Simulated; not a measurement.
CoC (rock salt, Fm-3m), the unnamed program at the PBEsol level (PAW), all energies at zero smearing, with the estimated change up to a 700 eV cutoff added, with one set of potentials and settings (totals compare only within such a set). Cell of 2 atoms (1 Co, 1 C): -5338.270 eV.

```csv
element,reference phase,E (eV/atom)
Co,"P6_3/mmc, 2 atoms in the cell, spin-polarised",-5093.0002
C,"P6_3/mmc, 4 atoms in the cell",-246.6953
```

Formation energy per atom, worked out: (-5338.270 − 1×(-5093.0002) − 1×(-246.6953))/2 = 0.713 eV/atom (69 kJ per mol of atoms), at 0 K, without zero-point energy or fitted corrections.

The start of the workflow was typed in or built on a structure type; neither database checked (COD, Materials Project) lists it. Its standing as an ambient phase is unchecked. Symmetry was held in the PBEsol relaxation; its stability against distortions is not shown here. The workflow began spin-polarised and lost its moments. The cell computed holds one magnetic atom, so no antiferromagnetic order was within reach. Its formation energy is positive at this level, so the cell may be metastable or incomplete. The references are the lowest solids computed at this level, not always the standard phases.

Potentials: the earlier of the program's two PAW sets. The files were generated under PBE; for other functionals the program regenerates the frozen cores, and for LDA and PBEsol the local potential too.
